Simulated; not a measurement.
Reading a calculation: zincblende-structured RaSe

Level of theory: DFT, r²SCAN, scalar-relativistic, no spin polarisation; plane waves to 600 eV with PAW datasets, 6×6×6 k-mesh, Gaussian smearing of 0.05 eV. The datasets are the program's generated set soft_2.

This is a trial structure: the heavier alkaline earths' oxides and chalcogenides take the rock-salt structure.

The relaxed structure (symmetry read at 0.01 Å). It takes space group F-43m (No. 216, cubic). Conventional cell: a = 7.519 Å, b = 7.519 Å, c = 7.519 Å, α = 90.00°, β = 90.00°, γ = 90.00°. Ra (site symmetry -43m) is surrounded by 4 Se at 3.26 Å. Se (site symmetry -43m) is surrounded by 4 Ra at 3.26 Å. (Neighbours are counted to 15 % beyond the shortest distance.)

Task: Should it be a metal or an insulator?

Result: Formal charges Ra²⁺, Se²⁻ balance and leave closed shells on every ion, so a band insulator is expected, and the gap is 2.33 eV.

Task: What kind of gap is it?

Result: It is indirect: 2.33 eV, against 2.95 eV for the smallest direct gap. Within 0.6 eV of the edges the projected states are 97 % Se 4p at the top of the valence band and 81 % Ra 7s at the bottom of the conduction band. Crossing the gap moves an electron from the anion's filled p shell to the metal's empty orbitals, as in polar semiconductors.

Task: How ionic is it?

Result: Bader charges against formal ones: Ra +1.48 (+2), Se −1.48 (−2). The cations give up 74 % of the formal charge; Bader charges stay under formal ones because the anions' density reaches into the cations' basins.

Task: How stiff is it, in energy terms?

Result: B0·V0 = 23.1 GPa × 53.18 Å³ = 7.66 eV/atom sets the scale: near the minimum ΔE ≈ ½ B0 V0 x², with x = V/V0 − 1, and a pressure of 0.23 GPa squeezes the volume by about 1 %. At the ends of the curve: x = −4.1 % predicts 6.4 meV/atom and the run gives 6.8; x = +6.9 % predicts 18.3 meV/atom and the run gives 16.3. The curve is steeper than the parabola on the compressed side and flatter on the expanded side: the bulk modulus rises with pressure.

Task: Which Debye temperature follows from the elastic moduli?

Result: K = 23 GPa and G = 2.5 GPa (Hill). With a density of 4.766 g/cm³ (mean mass 152.5 u, 53.13 Å³/atom), K = 23.15 and G = 2.53 GPa from the unrounded constants, v_l = √((K + 4G/3)/ρ) = 2360 m/s and v_t = √(G/ρ) = 730 m/s. The mean [(1/v_l³ + 2/v_t³)/3]^(−1/3) is 830 m/s, and θ_D = (ħ/k_B)(6π²/V)^(1/3) v_m ≈ 66 K, with V the volume an atom.

All results together:

```
Volume                                                : 53.13 Å³/atom
Band gap                                              : 2.33 eV
Smallest direct gap                                   : 2.95 eV
Bader charges                                         : Ra 1.48; Se -1.48 e
Formation energy from the elements (0 K, uncorrected) : -1.95 eV/atom
Bulk modulus (Birch–Murnaghan)                        : 23 GPa
Pressure derivative B0′                               : 4.1
Shear modulus (Hill)                                  : 2.5 GPa
Young's modulus                                       : 7.3 GPa
Poisson's ratio                                       : 0.45
Elastically stable                                    : barely (least eigenvalue 1.7 GPa), so the shear moduli are uncertain
```

Kohn–Sham gaps of semilocal functionals lie under measured ones, often by a third or more. No spin–orbit coupling, a notable omission for heavy elements.

Wall-clock times with 2 atoms in the input, where recorded: r2SCAN single point (6 runs), 6.8 to 37 s each; r2SCAN elastic-constant run, 2 min. They ran on 2 threads of Arm Neoverse V2. Launch command: `dft run input.yaml --threads 2 --pin off --max-ram 3072MiB --backend cpu --events-out ev --progress --plain --runs-dir out`. This isn't a like-for-like benchmark. The hosts were shared, and the program was a development build.
